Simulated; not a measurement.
**Mg4Ag3F12: nudged elastic band, vacancy jump**

Method: DFT PBEsol, scalar-relativistic, plane waves, PAW. Cutoff 420 eV, Γ-centred 4×4×4 k-points, Gaussian smearing of 0.05 eV. No spin polarisation.

3 inner image(s), climbing immediate, force tolerance 0.05 eV/Å, at most 5 iterations, fixed cell. The cell carries a charge of -1 e on a uniform background, with no finite-size correction, so the barrier is rough in so small a cell.

Command:
```bash
dft run input.yaml --threads 4 --pin off --max-ram 9216MiB --backend cpu --events-out ev --progress --plain --runs-dir out
```

Input:
```yaml
crystal:
  lattice:
    - [-3.916414924, 3.916414924, 3.916414924]
    - [3.916414924, -3.916414924, 3.916414924]
    - [3.916414924, 3.916414924, -3.916414924]
  atoms:
    - { symbol: Mg, position: [0.0, 0.5, 0.5] }
    - { symbol: Mg, position: [0.5, 0.0, 0.5] }
    - { symbol: Mg, position: [0.5, 0.5, 0.0] }
    - { symbol: Mg, position: [0.0, 0.0, 0.0] }
    - { symbol: Ag, position: [0.0, 0.0, 0.5] }
    - { symbol: Ag, position: [0.0, 0.5, 0.0] }
    - { symbol: Ag, position: [0.5, 0.0, 0.0] }
    - { symbol: F, position: [0.5, 0.7561334336, 0.2438665664] }
    - { symbol: F, position: [-0.0122668672, 0.2438665664, 0.2438665664] }
    - { symbol: F, position: [0.0122668672, 0.7561334336, 0.7561334336] }
    - { symbol: F, position: [0.5, 0.2438665664, 0.7561334336] }
    - { symbol: F, position: [0.7561334336, 0.0122668672, 0.7561334336] }
    - { symbol: F, position: [0.2438665664, 0.5, 0.7561334336] }
    - { symbol: F, position: [0.2438665664, -0.0122668672, 0.2438665664] }
    - { symbol: F, position: [0.7561334336, 0.5, 0.2438665664] }
    - { symbol: F, position: [0.2438665664, 0.7561334336, 0.5] }
    - { symbol: F, position: [0.7561334336, 0.2438665664, 0.5] }
    - { symbol: F, position: [0.7561334336, 0.7561334336, 0.0122668672] }
    - { symbol: F, position: [0.2438665664, 0.2438665664, -0.0122668672] }
total_charge: -1
basis:
  ecutwfc: 420
kpoints:
  mp_grid: { grid: [4, 4, 4] }
hamiltonian:
  xc: pbesol
scf:
  occupations: { method: gaussian, width: 0.05 }
output:
  forces: true
neb:
  images: 3
  f_tol: 0.05
  max_iterations: 5
  order_check: false
  final_atoms:
    - { symbol: Mg, position: [0.0, 0.5, 0.5] }
    - { symbol: Mg, position: [0.5, 0.0, 0.5] }
    - { symbol: Mg, position: [0.5, 0.5, 0.0] }
    - { symbol: Mg, position: [0.0, 0.0, 0.0] }
    - { symbol: Ag, position: [-0.5, -0.5, 0.5] }
    - { symbol: Ag, position: [0.0, 0.5, 0.0] }
    - { symbol: Ag, position: [0.5, 0.0, 0.0] }
    - { symbol: F, position: [0.4877332237, 0.7438666119, 0.2438666119] }
    - { symbol: F, position: [0.0, 0.2561333881, 0.2438666119] }
    - { symbol: F, position: [0.0, 0.7438666119, 0.7561333881] }
    - { symbol: F, position: [0.5122667763, 0.2561333881, 0.7561333881] }
    - { symbol: F, position: [0.7438666119, 0.0, 0.7561333881] }
    - { symbol: F, position: [0.2561333881, 0.5122667763, 0.7561333881] }
    - { symbol: F, position: [0.2561333881, 0.0, 0.2438666119] }
    - { symbol: F, position: [0.7438666119, 0.4877332237, 0.2438666119] }
    - { symbol: F, position: [0.2561333881, 0.7438666119, 0.5] }
    - { symbol: F, position: [0.7438666119, 0.2561333881, 0.5] }
    - { symbol: F, position: [0.7438666119, 0.7438666119, -0.0122667763] }
    - { symbol: F, position: [0.2561333881, 0.2561333881, 0.0122667763] }
  climbing: immediate
```

Output (its end):
```
...
this run wrote the band of iteration 5 to <dir> as well, whether or not its events were kept: a new run's `neb.initial_path` can list its `images[].positions_ang`
a run's events are kept only if it was started with --events-out <file>, and are in that file
```

The run did not converge.

Last band, not converged:

| image | s (Å) | ΔE (eV) |
| --- | --- | --- |
| 0 | 0.000 | 0.000 |
| 1 | 1.055 | 0.412 |
| 2 | 2.111 | 1.314 |
| 3 | 3.166 | 0.412 |
| 4 | 4.221 | 0.000 |

Highest image over the start 1.314 eV, over the end 1.314 eV. The order of the saddle wasn't checked, and a path that keeps a symmetry can read too high.

By iteration:

```tsv
iteration	largest band force component (eV/Å)	highest image (eV)
1	2.925	2.739
2	0.933	1.695
3	0.242	1.353
4	0.067	1.316
5	0.065	1.314
```

Images of the last band (Å, true forces in eV/Å):

```xyz
19
Lattice="-3.916 3.916 3.916 3.916 -3.916 3.916 3.916 3.916 -3.916" Properties=species:S:1:pos:R:3:forces:R:3 pbc="T T T" image=0 dE_eV=0.0000
Mg    3.916    0.000    0.000    0.000    0.000    0.000
Mg    0.000    3.916    0.000    0.000    0.000    0.000
Mg    0.000    0.000    3.916    0.000    0.000    0.000
Mg    0.000    0.000    0.000    0.000    0.000    0.000
Ag    1.958    1.958   -1.958    0.000    0.000    0.000
Ag    1.958   -1.958    1.958    0.000    0.000    0.000
Ag   -1.958    1.958    1.958    0.000    0.000    0.000
F     1.958   -0.048    3.964    0.000   -0.001    0.001
F     1.958   -0.048   -0.048    0.000   -0.001   -0.001
F     5.875    0.048    0.048    0.000    0.001    0.001
F     1.958    3.964   -0.048    0.000    0.001   -0.001
F     0.048    5.875    0.048    0.001    0.000    0.001
F     3.964    1.958   -0.048    0.001    0.000   -0.001
F    -0.048    1.958   -0.048   -0.001    0.000   -0.001
F    -0.048    1.958    3.964   -0.001    0.000    0.001
F     3.964   -0.048    1.958    0.001   -0.001    0.000
F    -0.048    3.964    1.958   -0.001    0.001    0.000
F     0.048    0.048    5.875    0.001    0.001    0.000
F    -0.048   -0.048    1.958   -0.001   -0.001    0.000
19
Lattice="-3.916 3.916 3.916 3.916 -3.916 3.916 3.916 3.916 -3.916" Properties=species:S:1:pos:R:3:forces:R:3 pbc="T T T" image=1 dE_eV=0.4124
Mg    3.854    0.062   -0.007    0.095   -0.095   -0.082
Mg    0.062    3.854   -0.007   -0.095    0.095   -0.082
Mg   -0.062   -0.062    3.909    0.095    0.095   -0.082
Mg    0.062    0.062   -0.007   -0.095   -0.095   -0.082
Ag    1.958    1.958   -2.931    0.000    0.000    0.975
Ag    1.958   -1.958    1.974    0.000    0.000   -0.058
Ag   -1.958    1.958    1.974    0.000    0.000   -0.058
F     1.958   -0.141    3.845    0.000    0.122   -0.134
F     1.958   -0.059    0.079    0.000   -0.022    0.058
F     5.875    0.141   -0.071    0.000   -0.122   -0.134
F     1.958    3.975    0.079    0.000    0.022    0.058
F     0.141    5.875   -0.071   -0.122    0.000   -0.134
F     3.975    1.958    0.079    0.022    0.000    0.058
F    -0.059    1.958    0.079   -0.022    0.000    0.058
F    -0.141    1.958    3.845    0.122    0.000   -0.134
F     4.024   -0.108    1.948    0.124   -0.124   -0.057
F    -0.108    4.024    1.948   -0.124    0.124   -0.057
F     0.108    0.108    5.864    0.124    0.124   -0.057
F    -0.108   -0.108    1.948   -0.124   -0.124   -0.057
19
Lattice="-3.916 3.916 3.916 3.916 -3.916 3.916 3.916 3.916 -3.916" Properties=species:S:1:pos:R:3:forces:R:3 pbc="T T T" image=2 dE_eV=1.3138
Mg    3.826    0.090    0.000    0.025   -0.025    0.000
Mg    0.090    3.826    0.000   -0.025    0.025    0.000
Mg   -0.090   -0.090    3.916    0.025    0.025    0.000
Mg    0.090    0.090    0.000   -0.025   -0.025    0.000
Ag    1.958    1.958   -3.916    0.000    0.000    0.000
Ag    1.958   -1.958    1.958    0.000    0.000    0.000
Ag   -1.958    1.958    1.958    0.000    0.000    0.000
F     1.958   -0.248    3.916    0.000   -0.019    0.000
F     1.958   -0.034    0.000    0.000    0.025    0.000
F     5.875    0.248    0.000    0.000    0.019    0.000
F     1.958    3.950    0.000    0.000   -0.025    0.000
F     0.248    5.875    0.000    0.019    0.000    0.000
F     3.950    1.958    0.000   -0.025    0.000    0.000
F    -0.034    1.958    0.000    0.025    0.000    0.000
F    -0.248    1.958    3.916   -0.019    0.000    0.000
F     3.916    0.000    1.958    0.000    0.000    0.000
F     0.000    3.916    1.958    0.000    0.000    0.000
F     0.000    0.000    5.875    0.000    0.000    0.000
F     0.000    0.000    1.958    0.000    0.000    0.000
19
Lattice="-3.916 3.916 3.916 3.916 -3.916 3.916 3.916 3.916 -3.916" Properties=species:S:1:pos:R:3:forces:R:3 pbc="T T T" image=3 dE_eV=0.4124
Mg    3.854    0.062    0.007    0.095   -0.095    0.082
Mg    0.062    3.854    0.007   -0.095    0.095    0.082
Mg   -0.062   -0.062    3.924    0.095    0.095    0.082
Mg    0.062    0.062    0.007   -0.095   -0.095    0.082
Ag    1.958    1.958   -4.902    0.000    0.000   -0.975
Ag    1.958   -1.958    1.942    0.000    0.000    0.058
Ag   -1.958    1.958    1.942    0.000    0.000    0.058
F     1.958   -0.141    3.987    0.000    0.122    0.134
F     1.958   -0.059   -0.079    0.000   -0.022   -0.058
F     5.875    0.141    0.071    0.000   -0.122    0.134
F     1.958    3.975   -0.079    0.000    0.022   -0.058
F     0.141    5.875    0.071   -0.122    0.000    0.134
F     3.975    1.958   -0.079    0.022    0.000   -0.058
F    -0.059    1.958   -0.079   -0.022    0.000   -0.058
F    -0.141    1.958    3.987    0.122    0.000    0.134
F     3.809    0.108    1.969   -0.124    0.124    0.057
F     0.108    3.809    1.969    0.124   -0.124    0.057
F    -0.108   -0.108    5.885   -0.124   -0.124    0.057
F     0.108    0.108    1.969    0.124    0.124    0.057
19
Lattice="-3.916 3.916 3.916 3.916 -3.916 3.916 3.916 3.916 -3.916" Properties=species:S:1:pos:R:3:forces:R:3 pbc="T T T" image=4 dE_eV=0.0000
Mg    3.916    0.000    0.000    0.000    0.000    0.000
Mg    0.000    3.916    0.000    0.000    0.000    0.000
Mg    0.000    0.000    3.916    0.000    0.000    0.000
Mg    0.000    0.000    0.000    0.000    0.000    0.000
Ag    1.958    1.958   -5.875    0.000    0.000    0.000
Ag    1.958   -1.958    1.958    0.000    0.000    0.000
Ag   -1.958    1.958    1.958    0.000    0.000    0.000
F     1.958   -0.048    3.868    0.000   -0.001   -0.001
F     1.958   -0.048    0.048    0.000   -0.001    0.001
F     5.875    0.048   -0.048    0.000    0.001   -0.001
F     1.958    3.964    0.048    0.000    0.001    0.001
F     0.048    5.875   -0.048    0.001    0.000   -0.001
F     3.964    1.958    0.048    0.001    0.000    0.001
F    -0.048    1.958    0.048   -0.001    0.000    0.001
F    -0.048    1.958    3.868   -0.001    0.000   -0.001
F     3.868    0.048    1.958   -0.001    0.001    0.000
F     0.048    3.868    1.958    0.001   -0.001    0.000
F    -0.048   -0.048    5.875   -0.001   -0.001    0.000
F     0.048    0.048    1.958    0.001    0.001    0.000
```

Cost: one of the runs behind this, the PBEsol path search (19 atoms in its input), lasted 3.7 min of wall time on 4 threads (processor not recorded). The program was a development build.
